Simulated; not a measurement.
Slab of bcc Mg (110), 4 layers

The slab is cut from the bcc crystal, which needn't be the stable phase, as relaxed on PAW files (22.94 Å³/atom), with 16 Å of vacuum and a dipole correction:

```
Mg
1.0
     3.10013    0.00000    0.00000
    -1.03338    2.92283    0.00000
     0.00000    0.00000   23.59370
Mg
4
Direct
  0.25000 0.25000 0.33907
  0.75000 0.75000 0.44636
  0.25000 0.25000 0.55364
  0.75000 0.75000 0.66093
```

All numbers are PBE results (scalar-relativistic) from the program, with a Γ-centred 14×14×1 k mesh, Fermi–Dirac smearing of 0.1 eV, no spin polarisation. Methods: LAPW: all electrons, basis error target 1 meV/atom; PAW: frozen-core files, cutoff 420 eV.

The bulk energy comes from a cell in the slab's orientation on a 14×14×8 mesh. The surface energy is (E(slab) − N·E(bulk))/2A at zero smearing, the mean of both faces; thin slabs carry quantum-size effects.

The cell is 1×1, so reconstructions are forbidden, and in slabs of four or five layers the relaxations can be far larger than at a real surface.

**Question.** As cut, the LAPW slab lies 0.659 eV above 4 atoms of bulk. What surface energy is that?

**Answer.** Over two faces of 9.06 Å² it is 36.4 meV/Å², and times 16.02 J/m² per eV/Å² that gives γ = 0.583 J/m².

```
method  γ as cut (J/m²)  γ relaxed (J/m²)  Φ as cut (eV)  Φ relaxed (eV)
  LAPW            0.583             0.582           3.77            3.77
   PAW            0.582             0.581           3.77            3.77
```

**Question.** How do the spacings between the planes relax?

**Answer.** From the bottom face up: d12 +1.3 % of 2.531 Å, d23 +0.7 % of 2.531 Å, d34 +1.3 % of 2.531 Å.

**Question.** What changes if the images along the normal are cut off in place of the dipole correction?

**Answer.** LAPW then gives: no gap, work function 3.77 eV; PAW: no gap, work function 3.77 eV.

**Question.** What changes if the vacuum is set to 13 Å?

**Answer.** LAPW then gives: no gap, work function 3.77 eV; PAW: no gap, work function 3.77 eV. The program warns that the vacuum is too thin.

**Question.** In the relaxed 1×1 cell, replace the outer, then the middle Mg by Al, which changes a whole layer. What shift does this Z+1 picture give?

**Answer.** E(outer) − E(middle) = +0.12 eV by LAPW and +0.12 eV by PAW; a positive value puts the surface line at higher binding energy.

Cost: 14 timed runs behind this (inputs of 2 to 4 atoms) took 10 to 64 s of wall time each (median 30 s), on one thread of Arm Neoverse V1. Launch command: `dft run input.yaml --threads 1 --pin off --max-ram 3584MiB --backend cpu --events-out ev --progress --plain --runs-dir out`. The hosts were shared with other jobs. The program was a development build.
